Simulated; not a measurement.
Input file for the program:

Input:
```yaml
crystal:
  lattice:
    - [2.6997769225, 0.0, 0.0]
    - [0.0, 2.6997769225, 0.0]
    - [0.0, 0.0, 4.0897767798]
  atoms:
    - { symbol: Pt, position: [0.0, 0.0, 0.0] }
    - { symbol: Mo, position: [0.5, 0.5, 0.5] }
kpoints:
  mp_grid: { grid: [11, 11, 7] }
  band_path:
    path:
      - [[0.0, 0.0, 0.0], [0.0, 0.5, 0.0], [0.5, 0.5, 0.0], [0.0, 0.0, 0.0], [0.0, 0.0, 0.5], [0.0, 0.5, 0.5], [0.5, 0.5, 0.5], [0.0, 0.0, 0.5]]  # Γ-X-M-Γ-Z-R-A-Z
      - [[0.0, 0.5, 0.0], [0.0, 0.5, 0.5]]  # X-R
      - [[0.5, 0.5, 0.0], [0.5, 0.5, 0.5]]  # M-A
    npoints: 8
basis: { ecutwfc: 600, xc_grid: 2 }
hamiltonian:
  xc: pbesol
  pseudopotentials: { paw: { folder: ./paw }, kind: paw_fr }
magnetization: { noncollinear: true, spin_orbit: true }
scf:
  n_extra_bands: 12
  convergence: { dr2_threshold: 0.0000000001 }
  occupations: { method: gaussian, width: 0.05 }
output: { eigenvalues: true }
```

Output (shortened):

```
Pseudopotential: Pt, paw, valence charge 18
Pseudopotential: Mo, paw, valence charge 14
Functional definition: PBEsol
non-collinear run that drives no moment, with spin-orbit …
Crystal: 2 atoms, lattice volume = 29.810 Å³
Basis set: ecut = 600 eV, 1017 PW (Γ), exchange–correlation on 48×48×72 points (8 copies of the dense FFT grid, shifted against one another)
Bands: 44, of which v1, the nominal top of the filled ones, is band 32 counted from 1 (31 counted from 0)
Symmetry: 16 space group operations + 16 with time reversal
k-points: 84 of 847
Projection manifold: j_resolved (fully-relativistic pseudo-atomic orbitals)
SCF iter   1: F=—  HF=-17320.391552 eV  |F-HF|=—  |Δ(HF+E_count)|=         —  Δρ=1.39e-1  dr2=7.31e0  dr2_m=0.00e0 (ungated)  ethr=3.10e-3  |M|=0.00e0 ∫|m|=0.00e0 μB  |m|>n=0.0e0 m-floor=0.0e0 τ_xc=0.0e0  β_m=0.30  ⟨swp⟩=6.6  Hψ=8302  notcnv=0  defer=52
preconditioner: auto → none
SCF iter   2: F=—  HF=-17319.237080 eV  |F-HF|=—  |Δ(HF+E_count)|=    1.15e0  Δρ=8.13e-2  dr2=1.99e0  dr2_m=0.00e0 (ungated)  ethr=3.10e-3  |M|=0.00e0 ∫|m|=0.00e0 μB  |m|>n=0.0e0 m-floor=0.0e0 τ_xc=0.0e0  β_m=0.46  ⟨swp⟩=2.0  Hψ=3000  notcnv=0  defer=452
SCF iter   3: F=—  HF=-17318.914059 eV  |F-HF|=—  |Δ(HF+E_count)|=   3.23e-1  Δρ=6.16e-2  dr2=2.58e0  dr2_m=0.00e0 (ungated)  ethr=3.10e-3  |M|=0.00e0 ∫|m|=0.00e0 μB  |m|>n=0.0e0 m-floor=0.0e0 τ_xc=0.0e0  β_m=0.35  ⟨swp⟩=2.3  Hψ=3094  notcnv=0  defer=450
SCF iter   4: F=—  HF=-17318.613654 eV  |F-HF|=—  |Δ(HF+E_count)|=   3.00e-1  Δρ=1.79e-2  dr2=9.07e-2  dr2_m=0.00e0 (ungated)  ethr=3.10e-3  |M|=0.00e0 ∫|m|=0.00e0 μB  |m|>n=0.0e0 m-floor=0.0e0 τ_xc=0.0e0  β_m=0.47  ⟨swp⟩=2.1  Hψ=2473  notcnv=0  defer=436
SCF iter   5: F=—  HF=-17318.614422 eV  |F-HF|=—  |Δ(HF+E_count)|=   7.68e-4  Δρ=6.10e-3  dr2=1.58e-2  dr2_m=0.00e0 (ungated)  ethr=2.84e-4  |M|=0.00e0 ∫|m|=0.00e0 μB  |m|>n=0.0e0 m-floor=0.0e0 τ_xc=0.0e0  β_m=0.48  ⟨swp⟩=2.6  Hψ=2883  notcnv=0  defer=428
SCF iter   6: F=—  HF=-17318.613333 eV  |F-HF|=—  |Δ(HF+E_count)|=   1.09e-3  Δρ=1.68e-3  dr2=9.45e-4  dr2_m=0.00e0 (ungated)  ethr=4.93e-5  |M|=0.00e0 ∫|m|=0.00e0 μB  |m|>n=0.0e0 m-floor=0.0e0 τ_xc=0.0e0  β_m=0.56  ⟨swp⟩=1.0  Hψ=1643  notcnv=0  defer=428
SCF iter   7: F=—  HF=-17318.613335 eV  |F-HF|=—  |Δ(HF+E_count)|=   2.87e-6  Δρ=4.96e-4  dr2=6.85e-5  dr2_m=0.00e0 (ungated)  ethr=2.95e-6  |M|=0.00e0 ∫|m|=0.00e0 μB  |m|>n=0.0e0 m-floor=0.0e0 τ_xc=0.0e0  β_m=0.65  ⟨swp⟩=1.1  Hψ=1652  notcnv=0  defer=428
SCF iter   8: F=—  HF=-17318.613333 eV  |F-HF|=—  |Δ(HF+E_count)|=   2.15e-6  Δρ=5.88e-5  dr2=2.32e-7  dr2_m=0.00e0 (ungated)  ethr=2.14e-7  |M|=0.00e0 ∫|m|=0.00e0 μB  |m|>n=0.0e0 m-floor=0.0e0 τ_xc=0.0e0  β_m=0.79  ⟨swp⟩=2.3  Hψ=2206  notcnv=0  defer=428
SCF iter  11: F=-17318.613343 eV  HF=-17318.613343 eV  |F-HF|=3.64e-12  |Δ(HF+E_count)|=  9.46e-11  Δρ=2.16e-7  dr2=7.10e-12  dr2_m=0.00e0 (ungated)  ethr=1.00e-12  |M|=0.00e0 ∫|m|=0.00e0 μB  |m|>n=0.0e0 m-floor=0.0e0 τ_xc=0.0e0  ⟨swp⟩=8.4  Hψ=5861  notcnv=0
SCF 1 converged in 11 iterations: F = -17318.613343 eV  dr2 = 7.10e-12
NSCF: frozen V_eff on 75 k-points
SCF converged after 11 iterations
Magnetization: |M| = 0.0000 μB,  M = (+0.0000, +0.0000, +0.0000) μB
Absolute magnetization: 0.0000 μB (∫|m|)
  site 0: m = (+0.0000, +0.0000, +0.0000) μB, |m| = 0.0000 μB  (R = 1.11 Å)
  site 1: m = (+0.0000, +0.0000, +0.0000) μB, |m| = 0.0000 μB  (R = 1.11 Å)
Free energy (F): -17318.613343 eV
Harris-Foulkes:  -17318.613343 eV  (|F-HF|=3.64e-12)
Internal energy: -17318.610675 eV  (E = F + TS)
E sigma→0 (E₀):  -17318.612009 eV
Entropy (-TS):   -0.002668 eV (-1.334 meV/atom)
Fermi energy:    23.286593 eV
--- Per-component energies (eV) ---
  E_band       = -180.672188
  E_kinetic    = 1004.130932
  E_local      = -2212.356261  (includes V_loc(G=0)·N_el)
  E_nonlocal   = 365.074281
  E_hartree    = 816.056432
  E_xc         = -402.141424
  E_vxc        = -485.060328  (∫ρ·V_xc dr)
  E_paw        = -12532.857476  (= ΣΔE_a)
  E_vpaw       = -484.573829  (= ΣTr[D̂ρ^β])
  E_aug_tail   = 0.000130  (compensation charges beyond the density's cutoff)
  E_ewald      = -4357.019770
  E_core_change = 0.502482  (= ΣΔE_core)
  E_smearing   = -0.002668  (= −TS)
  E_closure    = 0.000000  (closes the sum)
  Σ components = -17318.613343   (vs F -17318.613343, Δ=0.00e0)
  [band-id]    e_kinetic+e_local+e_nonlocal+2·e_hartree+e_vxc+e_vpaw+e_augmentation_tail = -180.672210   (vs E_band -180.672188, Δ=-2.20e-5)
--- Band table (eV; the first three rows and the last of 84) ---
  k-point 0: bands = ["-76.0179", "-76.0179", "-41.2326", "-41.2326", "-38.0625", "-38.0625", "-26.2078", "-26.2078", "-26.0408", "-26.0408", "-13.5723", "-13.5723", "-11.1680", "-11.1680", "-10.7778", "-10.7778", "13.5408", "13.5408", "16.1441", "16.1441", …
  k-point 1: bands = ["-76.0179", "-76.0179", "-41.2330", "-41.2330", "-38.0622", "-38.0622", "-26.2064", "-26.2064", "-26.0406", "-26.0406", "-13.5755", "-13.5755", "-11.1746", "-11.1746", "-10.7787", "-10.7787", "13.7758", "13.7758", "16.2879", "16.2879", …
  k-point 2: bands = ["-76.0178", "-76.0178", "-41.2338", "-41.2338", "-38.0617", "-38.0617", "-26.2031", "-26.2031", "-26.0404", "-26.0404", "-13.5827", "-13.5827", "-11.1893", "-11.1893", "-10.7807", "-10.7807", "14.3899", "14.3899", "16.5075", "16.5075", …
  k-point 83: bands = ["-75.9858", "-75.9858", "-41.3235", "-41.3235", "-37.8116", "-37.8116", "-26.4178", "-26.4178", "-26.2732", "-26.2732", "-14.0318", "-14.0318", "-11.7357", "-11.7357", "-11.3499", "-11.3499", "16.6441", "16.6441", "17.6262", "17.6262", …
```

Cost: around 70 core-seconds (rough) on shared cores.

Space group P4/mmm (L1₀ or tetragonal B2). The start of the workflow was typed in or built on a structure type; neither database checked (COD, Materials Project) lists it. Its standing as an ambient phase is unchecked. Symmetry was held in the PBEsol relaxation; of distortions, only those at the zone centre were tested. The run is not spin-polarised.

Potentials: the earlier of the program's two PAW sets. The files were generated under PBE; for other functionals the program regenerates the frozen cores, and for LDA and PBEsol the local potential too.

The program is a plane-wave DFT code.
